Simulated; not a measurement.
The relaxed structure here is a generated cell of FeBiO3: the first start was made by placing the elements on the sites of a structure type, and the end was not matched to a known phase here, so it may be hypothetical. Known forms of FeBiO3 include space group No. 161.

A relaxed structure of FeBiO₃. Space group Ama2 (No. 40). The numbers are results of PBEsol (plane waves to 420 eV, PAW, scalar-relativistic), not measurements.

```cif
data_Bi4Fe4O12
_chemical_formula_sum 'Bi4 Fe4 O12'
_space_group_name_H-M_alt 'Ama2'
_space_group_IT_number 40
_space_group_name_Hall 'A 2 -2a'
_cell_length_a 7.71658
_cell_length_b 5.45552
_cell_length_c 5.54612
_cell_angle_alpha 90.000
_cell_angle_beta 90.000
_cell_angle_gamma 90.000
loop_
_space_group_symop_operation_xyz
  'x, y, z'
  '-x, -y, z'
  '-x+1/2, y, z'
  'x+1/2, -y, z'
  'x, y+1/2, z+1/2'
  '-x, -y+1/2, z+1/2'
  '-x+1/2, y+1/2, z+1/2'
  'x+1/2, -y+1/2, z+1/2'
loop_
_atom_site_label
_atom_site_type_symbol
_atom_site_symmetry_multiplicity
_atom_site_Wyckoff_symbol
_atom_site_fract_x
_atom_site_fract_y
_atom_site_fract_z
_atom_site_occupancy
Bi1 Bi 4 b 0.25000 0.04670 0.08229 1
Fe1 Fe 4 a 0.00000 0.00000 0.51195 1
O1 O 8 c 0.01297 0.23983 0.24574 1
O2 O 4 b 0.75000 0.02586 0.48602 1
```
(The calculation used a cell of 10 atoms; values per cell refer to that cell.)

Question: What magnetic moment does PBEsol give?

Answer: Net 0.61 μB/atom, ferromagnetic.

Spin state reached: ferromagnetic (net 0.61 μB/atom), from parallel starting moments; other spin orders were not run from this start. Real FeBiO3 is an antiferromagnetic insulator. The d or f electrons are treated with no Hubbard U. A magnetic insulating state can be missed without it.

It was reached from a disturbed copy of a Pm-3m (No. 221) cell (cubic perovskite type), against which it lies -0.06 eV/atom.
